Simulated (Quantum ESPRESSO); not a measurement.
```yaml
crystal:
  lattice:
    - [4.06924, 0.00000, 0.00000]
    - [0.00000, 4.06924, 0.00000]
    - [0.00000, 0.00000, 5.81392]
  atoms:
    - { symbol: La, position: [0.50000, 0.00000, 0.71571] }
    - { symbol: La, position: [0.00000, 0.50000, 0.28429] }
    - { symbol: O, position: [0.00000, 0.00000, 0.50000] }
    - { symbol: O, position: [0.50000, 0.50000, 0.50000] }
    - { symbol: F, position: [0.50000, 0.50000, 0.00000] }
    - { symbol: F, position: [0.00000, 0.00000, 0.00000] }
```
The geometry is a computed Materials Project entry, not a measured one. It is LaOF in P4/nmm; whether this form has been observed was not checked. Stability against distortions was not tested. The run has no spin polarisation.

A lattice sum over point charges, one formal value an element (La +3, O -2, F -1), with no Sternheimer factor, costs far less than a self-consistent run. Taken along the main axis of each site's self-consistent tensor, it gives:

| site | V along that axis, point charges (a.u.) |
|---|---|
| La (atoms 1, 2) | 0.008 |

How do the values of a PBE PAW density (pw.x of a modified build of Quantum ESPRESSO, JTH datasets) with the all-electron reconstruction of Petrilli and co-workers compare?


```csv
site,"Vzz, PAW (a.u.)",PAW over point charges
La,0.384,48
```
  Cores are frozen. La had no test against all-electron runs. Spin–orbit coupling is left out, a limit on La.
